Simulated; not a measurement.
Given:

Co2C:
```
Co2C
1.0
    2.74207     0.00000     0.00000
   -1.37104     2.37470     0.00000
    0.00000     0.00000     4.12763
C Co
1 2
Direct
  0.00000   0.00000   0.00000
  0.33333   0.66667   0.24329
  0.66667   0.33333   0.75671
```

This is the PBEsol-relaxed structure.

All from PBEsol in a plane-wave PAW code, unless another level is named. Predict the highest zone-centre frequency.

589 cm⁻¹.

Give the bulk modulus (Birch–Murnaghan fit).

210 GPa.

Space group P-3m1. The cell is a constructed one: a structure type filled with these elements; neither database checked (COD, Materials Project) lists it. COD files the formula under space group No. 58. Its standing as an ambient phase is unchecked. The PBEsol relaxation kept the symmetry of its start; whether a distortion lowers the energy is not shown. The workflow began spin-polarised and lost its moments. As this level gives no gap, phonon frequencies hold no LO–TO term and depend on the k-mesh and smearing (Fermi–Dirac, 0.1 eV here).

Potentials: the earlier of the program's two PAW sets. The files were generated under PBE; for other functionals the program regenerates the frozen cores, and for LDA and PBEsol the local potential too.
